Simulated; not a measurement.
In₂GaAs₃ in space group I-4m2 (No. 119; In on 4e, Ga on 2a, As on 2d, As on 4f) under volume change, r²SCAN (plane waves, PAW), shape and atoms relaxed at each volume.

```csv
V (Å³/atom),E − E(relaxed) (meV/atom),P (GPa),gap on the k-mesh (eV)
24.125,49.1,7.20,0.75
24.921,20.5,4.38,0.56
25.716,4.8,2.01,0.38
26.511,0.0,0.00,0.20
27.307,4.3,-1.70,0.02
28.102,16.3,-3.11,0.00
28.897,34.8,-4.31,0.00
```

Q: What does a third-order Birch–Murnaghan fit give for V₀, B₀ and B′?

A: V₀ = 26.51 Å³/atom, B₀ = 61.2 GPa, B′ = 4.7.

The workflow started from a Materials Project entry (that database holds measured and hypothetical structures alike); the Crystallography Open Database copy checked does not list it. With In and Ga taken as one species the cell has the higher symmetry F-43m, so it may be an ordered model of a mixed-site phase. Whether it is the stable phase at ambient conditions was not checked. Symmetry was held in the r²SCAN relaxation; its stability against distortions is not shown here. Scalar-relativistic: spin–orbit coupling is off unless named, which matters more the heavier the elements.

Potentials: the later of the program's two PAW sets.
